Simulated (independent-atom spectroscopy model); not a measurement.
# Microprobe k-ratios of Ti₂C

Material: Ti₂C, density 4.464 g/cm³ (from a DFT-relaxed cell). k-ratios are calculated against notional pure-element standards by Monte Carlo with 8000 tracks; absorption is included, secondary fluorescence is not, and H to Be give no line. Absorption of lines under 1 keV comes from tables that are poor there, so their k-ratios are uncertain by tens of per cent; lines near an edge of the matrix are ill-defined too.

Beam 25 keV at normal incidence, take-off angle 40°.

```tsv
line	mass share (%)	k-ratio	k / mass fraction	escaping fraction	mean depth (nm)
Ti Kα	88.9	0.866	0.97	0.94	900
C Kα	11.1	0.0607	0.54	0.08	1100
```

Run: 1.4 s of CPU time on 1 thread of Intel(R) Xeon(R) Processor @ 2.60GHz (shared host), peak memory 0.87 GiB. The time includes the standards where they had not yet been cached.
